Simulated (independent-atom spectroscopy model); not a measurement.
**Ga₂Fe₂Bi₂O₉: X-ray fluorescence**

Material: Ga₂Fe₂Bi₂O₉, density 6.824 g/cm³ (from a DFT-relaxed cell). Simulated primary fluorescence of a thick homogeneous sample (Sherman equation, xraylib cascade cross sections); no secondary enhancement or detector response. Only a fixed set of main lines is modelled (Kα, Kβ; from Sc Lℓ, Lη, Lα, Lβ1-4,6,15, Lγ1-3; from Gd Mα and Mβ, which are rough), and Siegbahn partners within 80 eV are merged at their weighted mean. Lines under 1 keV or 0.3 % are left out.

Input settings:

```yaml
task: "xrf"
elements: ["Ga", "Fe", "Bi", "O"]
counts: [2, 2, 2, 9]
density: 6.824   # g/cm^3
photon_energy: 40.0   # keV
incidence_angle: 30   # deg
take_off_angle: 60   # deg
```

Conditions: 40 keV photons, incidence 30°, take-off 60° from the surface.

```csv
energy (keV),assignment,relative intensity,depth (μm)
2.422,"Bi Mα1,2",2.3,1.3
2.525,Bi Mβ,1.5,1.5
6.400,"Fe Kα1,2",7.2,4.8
7.058,"Fe Kβ1,3",1.2,6.1
9.243,"Ga Kα1,2",39.7,9.2
9.419,Bi Lℓ,5.7,9.6
10.263,"Ga Kβ1,3",7.0,12
10.731,Bi Lα2,11.1,9.8
10.839,Bi Lα1,100.0,10
11.712,Bi Lη,2.1,12
12.480,Bi Lβ6,2.0,14
12.691,Bi Lβ4,13.4,14
12.976,"Bi Lβ2,15",31.9,15
13.024,Bi Lβ1,94.6,15
13.211,Bi Lβ3,15.6,15
15.248,Bi Lγ1,17.5,13
15.582,Bi Lγ2,3.4,14
15.709,Bi Lγ3,4.1,14
```

The depth is the 1/e sampling depth of each line in this geometry.

Task: How do the shares of the listed intensity compare with the atomic fractions?

Result: Bi: 84.7 % of the intensity, 13.3 % of the atoms; Ga: 13.0 % of the intensity, 13.3 % of the atoms; Fe: 2.3 % of the intensity, 13.3 % of the atoms. Excitation, fluorescence yield and absorption in the matrix differ from line to line. No peak is listed for O (not excited, outside the range or under the cut).
